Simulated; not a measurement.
**Question.** Each is relaxed and computed with LDA in a plane-wave PAW code. Which is the only one with a gap?
A) HfC, rock salt
B) SiW, rock salt
C) ScC, rock salt
D) LiCl, rock salt

**Answer.** D, LiCl, rock salt. LiCl: gap 6.48 eV (indirect); ScC: metal; SiW: metal; HfC: metal. Constructed cells (a structure type filled with these elements, in neither database checked): SiW, rock salt. Standing as an ambient phase not checked: ScC, rock salt. Unstable at this level: SiW, rock salt. All cells were relaxed under the symmetry of their starts (and spin orders); stability against distortions was not tested throughout. Rows with no word on spin ran without spin polarisation. Spin–orbit coupling is left out wherever it is not named.

Potentials: the later of the program's two PAW sets.
